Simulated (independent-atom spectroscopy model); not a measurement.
## Ion backscattering of GaGePt₆

Material: GaGePt₆, density 17.987 g/cm³ (from a DFT-relaxed cell). Simulated ion backscattering from a thin film (Rutherford cross sections with L'Ecuyer screening, mean atomic weights, no energy loss or resonances); ideal resolution, and atoms about as light as the ion give no peak.

Input settings:

```yaml
task: "rbs"
elements: ["Ga", "Ge", "Pt"]
counts: [1, 1, 6]
density: 17.987   # g/cm^3
ion: "He"
ion_energy: 1.0   # MeV
scattering_angle: 165   # deg
```

Conditions: 1 MeV ⁴He ions, scattering angle 165°.

| energy (keV) | assignment | relative intensity | kinematic factor | cross section (b/sr) |
| --- | --- | --- | --- | --- |
| 798 | Ga | 2.7 | 0.7977 | 5.07 |
| 805 | Ge | 2.9 | 0.8050 | 5.40 |
| 922 | Pt | 100.0 | 0.9225 | 31.5 |

Q: How do the shares of the listed intensity compare with the atomic fractions?

A: Pt: 94.8 % of the intensity, 75.0 % of the atoms; Ge: 2.7 % of the intensity, 12.5 % of the atoms; Ga: 2.5 % of the intensity, 12.5 % of the atoms. The Rutherford cross section grows roughly as Z².
